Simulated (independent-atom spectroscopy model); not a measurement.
X-ray reflectivity of CdTe / SiC

Simulated: specular X-ray reflectivity by Parratt recursion with Névot-Croce roughness and Henke factors; no beam divergence or background; θ is the grazing angle of incidence, not 2θ. Photon energy 8047.8 eV; layers from the top.

| layer | density (g/cm³) | thickness (nm) | roughness of its top (nm) |
| --- | --- | --- | --- |
| CdTe | 5.29 | 30.4 | 0.4 |
| SiC | 3.21 | substrate | 0.47 |

```
θ (°)  log₁₀ R
 0.08    -0.03
 0.11    -0.04
 0.14    -0.05
 0.17    -0.07
  0.2    -0.09
 0.23    -0.11
 0.26    -0.16
 0.29    -0.27
 0.32    -0.60
 0.35    -1.00
 0.38    -1.10
 0.41    -1.50
 0.44    -1.68
 0.47    -1.63
  0.5    -1.83
 0.53    -2.20
 0.56    -2.19
 0.59    -2.11
 0.62    -2.28
 0.65    -2.62
 0.68    -2.66
 0.71    -2.52
 0.74    -2.59
 0.77    -2.89
  0.8    -3.08
 0.83    -2.92
 0.86    -2.87
 0.89    -3.06
 0.92    -3.37
 0.95    -3.34
 0.98    -3.18
 1.01    -3.23
 1.04    -3.49
 1.07    -3.71
  1.1    -3.55
 1.13    -3.45
 1.16    -3.57
 1.19    -3.87
 1.22    -3.95
 1.25    -3.76
 1.28    -3.72
 1.31    -3.90
 1.34    -4.19
 1.37    -4.14
  1.4    -3.97
 1.43    -3.99
 1.46    -4.23
 1.49    -4.45
 1.52    -4.31
 1.55    -4.18
 1.58    -4.26
 1.61    -4.53
 1.64    -4.67
 1.67    -4.49
  1.7    -4.41
 1.73    -4.54
 1.76    -4.81
 1.79    -4.85
 1.82    -4.67
 1.85    -4.63
```

The reflectivity stays below one half from 0.32° on. Away from its ends the grid shows 11 minima deeper than 0.02 in log₁₀ R, and log₁₀ R is -4.6 at 1.85°.
